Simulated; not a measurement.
ZnO (rock salt, Fm-3m), PBE (plane waves, PAW): ε∞ = 5.56, cell volume 20.29 Å³. Infrared-active transverse modes:

```json
[
 {"ω_TO (cm⁻¹)": "204.1", "oscillator strength S_xx (e²/amu)": "0.4632"}
]
```

Problem. Compute the static dielectric constant.

Solution. Each mode adds (4.921e7/V) S/ω²: 26.97. So ε0 = 32.5.

Problem. What LO frequency does the Lyddane–Sachs–Teller relation give?

Solution. ω_LO = ω_TO √(ε0/ε∞) = 494 cm⁻¹.

This is a known high-pressure phase of the composition, computed here at zero pressure and temperature. The cell was relaxed with PBE under the symmetry of its start; phonons on a q-mesh show no instability. The volume moved by 21 % from the start of the relaxation.

Potentials: the later of the program's two PAW sets.
